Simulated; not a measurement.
A run. Input:

Input:
```yaml
crystal:
  lattice:
    - [3.3191281223, 0.0, 0.0]
    - [-1.6595640611, 2.8744492723, 0.0]
    - [0.0, 0.0, 5.1707224435]
  atoms:
    - { symbol: Sc, position: [0.3333333333, 0.6666666667, 0.75] }
    - { symbol: Sc, position: [0.6666666667, 0.3333333333, 0.25] }
kpoints:
  mp_grid: { grid: [14, 14, 8] }
hamiltonian:
  xc: r2scan
  dispersion: d4
  pseudopotentials: { kind: paw }
scf:
  occupations: { method: gaussian, width: 0.1 }
relax:
  f_tol: 0.002
  max_steps: 60
  cell: { stress_tol: 0.008 }
output: { eigenvalues: true }
```

Output (shortened):

```
Pseudopotential: Sc, paw, valence charge 11
Functional definition: r2SCAN
Crystal: 2 atoms, lattice volume = 49.332 Å³
Basis set: ecut = 500 eV, 1243 PW (Γ), exchange–correlation on 100×100×160 points (64 copies of the dense FFT grid, shifted against one another)
Bands: 15, of which v1, the nominal top of the filled ones, is band 11 counted from 1 (10 counted from 0)
Symmetry: 24 space group operations
Space group: P63/mmc (ITA 194), of the structure as read, at distance tolerance 3.7e-5 Å
k-points: 120 of 1568
SCF iter   1: F=—  HF=-4281.299232 eV  |F-HF|=—  |Δ(HF+E_count)|=         —  Δρ=1.10e-2  dr2=6.00e-2  dr2_τ=5.24e-3  ethr=1.77e-3  ⟨swp⟩=3.1  Hψ=7714  notcnv=0
preconditioner: auto → none
SCF iter   2: F=—  HF=-4281.329467 eV  |F-HF|=—  |Δ(HF+E_count)|=   3.02e-2  Δρ=4.91e-3  dr2=1.39e-2  dr2_τ=3.85e-4  ethr=2.73e-4  ⟨swp⟩=2.9  Hψ=4317  notcnv=0  defer=13
SCF iter   3: F=—  HF=-4281.326737 eV  |F-HF|=—  |Δ(HF+E_count)|=   2.73e-3  Δρ=7.12e-4  dr2=1.38e-4  dr2_τ=4.47e-5  ethr=6.31e-5  ⟨swp⟩=2.8  Hψ=3400  notcnv=0  defer=13
SCF iter   4: F=—  HF=-4281.326907 eV  |F-HF|=—  |Δ(HF+E_count)|=   1.70e-4  Δρ=1.75e-4  dr2=7.90e-6  dr2_τ=7.78e-7  ethr=6.27e-7  ⟨swp⟩=2.3  Hψ=2979  notcnv=0  defer=13
SCF iter   5: F=—  HF=-4281.326919 eV  |F-HF|=—  |Δ(HF+E_count)|=   1.19e-5  Δρ=3.16e-5  dr2=2.05e-7  dr2_τ=2.88e-8  ethr=3.59e-8  ⟨swp⟩=3.0  Hψ=2946  notcnv=0  defer=13
SCF iter   6: F=-4281.326920 eV  HF=-4281.326920 eV  |F-HF|=5.38e-9  |Δ(HF+E_count)|=   3.53e-7  Δρ=3.88e-6  dr2=7.46e-9  dr2_τ=4.71e-10  ethr=4.55e-10  ⟨swp⟩=4.7  Hψ=6020  notcnv=0
SCF 1 converged in 6 iterations: F = -4281.326920 eV  dr2 = 7.46e-9
relax step   1: F+E_penalty+E_count = -4281.32691971 eV  Δ(F+E_penalty+E_count) = +0.000e0 eV  max|allowed force component| = 3.701e-17 eV/Å  Δτ_max = 0.0000 Å  P = +0.013 GPa  Ω = 49.332 Å³  (6 SCF iters, dr2 threshold 1.00e-7 eV, accepted)
Crystal: 2 atoms, lattice volume = 49.347 Å³
iter 1 solved again at ethr=2.56e-10 eV; its pass at ethr=3.10e-3 eV (dr2=5.63e-8 eV) is discarded
SCF iter   1: F=—  HF=-4281.326909 eV  |F-HF|=—  |Δ(HF+E_count)|=         —  Δρ=1.33e-5  dr2=6.84e-8  dr2_τ=1.84e-6  ethr=2.56e-10  ⟨swp⟩=3.4  Hψ=13241  notcnv=0
preconditioner: auto → none
SCF iter   2: F=—  HF=-4281.326912 eV  |F-HF|=—  |Δ(HF+E_count)|=   3.75e-6  Δρ=5.93e-6  dr2=1.94e-8  dr2_τ=1.43e-9  ethr=2.56e-10  ⟨swp⟩=2.0  Hψ=3168  notcnv=0
SCF iter   3: F=—  HF=-4281.326912 eV  |F-HF|=—  |Δ(HF+E_count)|=   5.78e-9  Δρ=3.62e-6  dr2=6.58e-9  dr2_τ=1.72e-10  ethr=8.84e-11  ⟨swp⟩=1.0  Hψ=1800  notcnv=0
SCF iter   4: F=-4281.326912 eV  HF=-4281.326912 eV  |F-HF|=1.36e-11  |Δ(HF+E_count)|=   4.32e-9  Δρ=5.12e-7  dr2=1.36e-10  dr2_τ=1.90e-12  ethr=9.77e-12  ⟨swp⟩=2.0  Hψ=6199  notcnv=0
SCF 2 converged in 4 iterations: F = -4281.326912 eV  dr2 = 1.36e-10
relax step   2: F+E_penalty+E_count = -4281.32691247 eV  Δ(F+E_penalty+E_count) = +7.245e-6 eV  max|allowed force component| = 6.014e-17 eV/Å  Δτ_max = 0.0000 Å  P = -0.003 GPa  Ω = 49.347 Å³  energy of the carried Pulay correction = -8.554e-6 eV  (4 SCF …
Crystal: 2 atoms, lattice volume = 49.347 Å³
iter 1 solved again at ethr=6.30e-10 eV; its pass at ethr=3.10e-3 eV (dr2=1.39e-7 eV) is discarded
SCF iter   1: F=—  HF=-4281.326920 eV  |F-HF|=—  |Δ(HF+E_count)|=         —  Δρ=1.16e-6  dr2=1.84e-10  dr2_τ=5.51e-10  ethr=6.30e-10  ⟨swp⟩=3.2  Hψ=13260  notcnv=0
preconditioner: auto → none
SCF iter   2: F=—  HF=-4281.326920 eV  |F-HF|=—  |Δ(HF+E_count)|=  3.43e-10  Δρ=5.82e-7  dr2=3.50e-11  dr2_τ=2.93e-11  ethr=8.38e-13 (applied; sched 1.00e-12)  ⟨swp⟩=2.5  Hψ=2831  notcnv=0
SCF iter   3: F=—  HF=-4281.326920 eV  |F-HF|=—  |Δ(HF+E_count)|=  3.27e-11  Δρ=6.88e-8  dr2=7.24e-13  dr2_τ=4.28e-13  ethr=1.59e-13 (applied; sched 1.00e-12)  ⟨swp⟩=2.0  Hψ=2826  notcnv=0
SCF iter   4: F=-4281.326920 eV  HF=-4281.326920 eV  |F-HF|=0.00e0  |Δ(HF+E_count)|=    0.00e0  Δρ=1.25e-8  dr2=5.02e-14  dr2_τ=1.22e-14  ethr=1.00e-12  ⟨swp⟩=4.0  Hψ=5832  notcnv=0
SCF 3 converged in 4 iterations: F = -4281.326920 eV  dr2 = 5.02e-14
relax step   3: F+E_penalty+E_count = -4281.32692011 eV  Δ(F+E_penalty+E_count) = -7.640e-6 eV  max|allowed force component| = 1.388e-17 eV/Å  Δτ_max = 0.0000 Å  P = -0.003 GPa  Ω = 49.347 Å³  stress off target by 4.61e-3 GPa  SCF on the basis re-selected at …
basis re-selected at this cell: Δ(F+E_penalty+E_count) = -7.640e-6 eV, ΔP = +0.000 GPa vs the last step
the relaxation is at rest under the 24 symmetry operations that the run kept from its start: a minimum is not shown …
SCF converged after 4 iterations
Stability not checked: this state was not tested for a lower state beside it, because too few of the mixer's solves of this state at the end of the SCF gave a …
Free energy (F): -4281.326920 eV
Harris-Foulkes:  -4281.326920 eV  (|F-HF|=0.00e0)
Internal energy: -4281.306842 eV  (E = F + TS)
E sigma→0 (E₀):  -4281.316881 eV
Entropy (-TS):   -0.020078 eV (-10.039 meV/atom)
Fermi energy:    9.269443 eV
--- Per-component energies (eV) ---
  E_band       = -360.059464
  E_kinetic    = 520.164008
  E_local      = -1680.226878  (includes V_loc(G=0)·N_el)
  E_nonlocal   = 163.690137
  E_hartree    = 571.337507
  E_xc         = -199.749428
  E_vxc        = -282.312464  (∫ρ·V_xc dr)
  E_paw        = -1927.852897  (= ΣΔE_a)
  E_vpaw       = -242.662573  (= ΣTr[D̂ρ^β])
  E_aug_tail   = 0.000010  (compensation charges beyond the density's cutoff)
  E_vtau       = 18.613271  (kinetic-family band-sum trace: ∫τ·v_τ [+ j·A + Jᵃ·Aᵃ] dr)
  E_ewald      = -1728.016492
  E_disp       = -0.175827  (pairwise vdW)
  E_core_change = -0.476984  (= ΣΔE_core)
  E_smearing   = -0.020078  (= −TS)
  E_closure    =  0.000000  (closes the sum)
  Σ components = -4281.326920   (vs F -4281.326920, Δ=0.00e0)
  [band-id]    e_kinetic+e_local+e_nonlocal+2·e_hartree+e_vxc+e_vpaw+e_augmentation_tail+e_vtau = -360.059474   (vs E_band -360.059464, Δ=-9.81e-6)
--- Forces (eV/Å), atoms counted from 1 ---
  atom   1  Sc     0.00000000     0.00000000     0.00000000
  atom   2  Sc     0.00000000     0.00000000     0.00000000
  max |Σ_I F_I| component: 9.25e-18 eV/Å
--- Stress (GPa, compression-positive) ---
       -0.004606       0.000000       0.000000
        0.000000      -0.004606       0.000000
        0.000000       0.000000       0.001194
  P = ⅓ Tr σ = -0.0027 GPa (-0.027 kbar)
--- Band table (eV; the first three rows and the last of 120) ---
  k-point 0: bands = ["-42.2848", "-42.2119", "-20.1288", "-19.7706", "-19.7706", "-19.7036", "-19.7036", "-19.6817", "3.7858", "7.5850", "9.7275", "11.0695", "11.0695", "11.3474", "11.5519"]
  k-point 1: bands = ["-42.2820", "-42.2147", "-20.1124", "-19.7680", "-19.7680", "-19.7062", "-19.7062", "-19.6994", "3.8966", "7.3981", "9.7309", "11.0144", "11.0144", "11.2694", "11.4818"]
  k-point 2: bands = ["-42.2742", "-42.2226", "-20.0654", "-19.7608", "-19.7608", "-19.7493", "-19.7135", "-19.7135", "4.2218", "6.8753", "9.8168", "10.9364", "10.9364", "11.0493", "11.3150"]
  k-point 119: bands = ["-42.2111", "-42.2111", "-20.0354", "-20.0354", "-19.9146", "-19.9146", "-19.7540", "-19.7540", "8.6887", "8.6887", "9.3285", "9.3285", "9.5218", "9.5218", "11.9073"]
--- Relaxed structure (2 steps of the walk, 2 accepted, 1 SCFs on fresh bases) ---
  F+E_penalty+E_count = -4281.32692011 eV   max|allowed force component| = 1.388e-17 eV/Å   (the final SCF, on the basis selected at the relaxed cell)
  cell:  # Å, volume = 49.3467 Å³
    - [3.3191535573088182, -2.886784248779826e-11, 0.0]
    - [-1.659576778629409, 2.874471299705359, 0.0]
    - [0.0, 0.0, 5.172174389761005]
  atoms:
    - { symbol: Sc, position: [0.33333333333333326, 0.6666666666666666, 0.75] }
    - { symbol: Sc, position: [0.6666666666666665, 0.3333333333333333, 0.25] }
```

Cost: about 30 core-seconds (a rough figure) on shared cores.

Space group P6_3/mmc (hcp (Mg type)). The r²SCAN+D4 relaxation kept the symmetry of its start. No spin polarisation was allowed. The pairwise dispersion correction was not fitted to metals.

Potentials: the later of the program's two PAW sets.

The program is a plane-wave DFT code.
